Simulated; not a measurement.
PI2:
```xyz
6
Lattice="-2.0358 -0.8982 -7.0679 -1.0775 -7.0883 0.0000 -4.5266 0.0000 0.0000" Properties=species:S:1:pos:R:3 pbc="T T T"
P     -2.8017    -6.1412    -0.2599
P     -4.8381    -1.8453    -6.8080
I     -4.0467    -5.7785    -2.3763
I     -3.5931    -2.2080    -4.6917
I     -6.0769    -5.6448    -5.6952
I     -1.5629    -2.3416    -1.3727
```

Relaxed with r²SCAN+D4. Special points in fractions of this cell's reciprocal vectors: Γ (0.000, 0.000, 0.000); X (0.500, 0.000, 0.000); Y (0.000, 0.500, 0.000); Z (0.000, 0.000, 0.500); R (0.500, 0.500, 0.500); T (0.000, 0.500, 0.500); U (0.500, 0.000, 0.500); V (0.500, 0.500, 0.000).

List the band energies nearest the valence-band maximum at these points for r²SCAN+D4 in a plane-wave PAW code.

In eV from the valence-band maximum; about four levels below and three above (degenerate sets whole), none deeper than 8.9 eV; points with the same levels are listed once.

| k | below | above |
|---|---|---|
| Γ | -1.12 -1.04 -0.85 -0.80 | 2.13 2.31 2.69 |
| X | -1.26 -1.21 -0.97 -0.87 | 2.17 2.54 2.71 |
| Y | -1.26 -1.16 -1.09 -0.69 | 2.02 2.19 2.96 |
| Z | -1.70 -1.05 -0.86 -0.33 | 2.15 2.88 2.95 |
| R | -1.28 -1.18 -0.91 0.00 | 1.88 2.83 3.02 |
| T | -1.44 -1.24 -0.91 -0.17 | 2.06 2.28 2.66 |
| U | -1.69 -0.95 -0.87 -0.06 | 2.17 2.57 2.77 |
| V | -1.49 -1.39 -1.06 -0.91 | 2.45 2.68 2.75 |

Space group P-1. The workflow started from an entry of the Crystallography Open Database (COD, 120 K). Whether it is the stable phase at ambient conditions was not checked. Symmetry was held in the r²SCAN+D4 relaxation; its stability against distortions is not shown here. Spin–orbit coupling is left out wherever it is not named.

Potentials: the later of the program's two PAW sets.
